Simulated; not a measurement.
GaN (zinc blende, space group No. 216) at seven volumes, the unnamed program at the PBEsol level (PAW), scaled uniformly. One row is withheld.

```tsv
V (Å³/atom)	P (GPa)	gap on the k-mesh (eV)
10.354	21.75	2.30
10.695	?	?
11.037	6.11	1.90
11.378	-0.01	1.70
11.720	-5.21	1.52
12.061	-9.63	1.33
12.402	-13.39	1.16
```

Task: Fit the shown pressures and predict the withheld one.

Result: Third-order Birch–Murnaghan: P = (3/2)B₀(x^(7/2) − x^(5/2))[1 + (3/4)(B′ − 4)(x − 1)] with x = (V₀/V)^(2/3). Least squares on the six rows gives V₀ = 11.378 Å³/atom, B₀ = 187.6 GPa, B′ = 4.38. At V = 10.695, x = 1.0421 and P = 13.30 GPa. The run itself gave 13.30 GPa.

Task: Do the same for the gap.

Result: A parabola in y = ln(V/V₀) gives E_g = 1.70 + (-6.3)y + (0)y² eV; at y = -0.0619 that is 2.10 eV. The run gave 2.10 eV.

Space group F-43m (zinc blende). Symmetry was held in the PBEsol relaxation. Spin–orbit coupling is left out wherever it is not named.

Potentials: the earlier of the program's two PAW sets. The files were generated under PBE; for other functionals the program regenerates the frozen cores, and for LDA and PBEsol the local potential too.
